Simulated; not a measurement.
NiSb (CsCl type), relaxed with PBE (plane waves, PAW): a = 3.2653 Å, b = 3.2653 Å, c = 3.2653 Å, α = 90.00°, β = 90.00°, γ = 90.00°.

```
Item                  Value
--------------------  -----
ΔH_f (eV/atom)         0.13
B₀ by P(V) fit (GPa)    106
```

Question: The same phase is relaxed and computed with PBEsol in the same code. What are the cell and these values now?

Answer: a = b = c = 3.212 Å, α = β = γ = 90.00°.

ΔH_f (eV/atom): 0.10
B₀ by P(V) fit (GPa): 122

Constructed cells (a structure type filled with these elements, in neither database checked): NiSb, CsCl type. Began spin-polarised and lost the moments: NiSb, CsCl type with PBE; NiSb, CsCl type with PBEsol. All cells were relaxed under the symmetry of their starts (and spin orders); stability against distortions was not tested throughout. Scalar-relativistic: spin–orbit coupling is off unless named, which matters more the heavier the elements.

Potentials: the earlier of the program's two PAW sets. The files were generated under PBE; for other functionals the program regenerates the frozen cores, and for LDA and PBEsol the local potential too.

The program is a plane-wave DFT code.

Formation energies count from the lowest solids of the elements computed at the same level, not from gases.
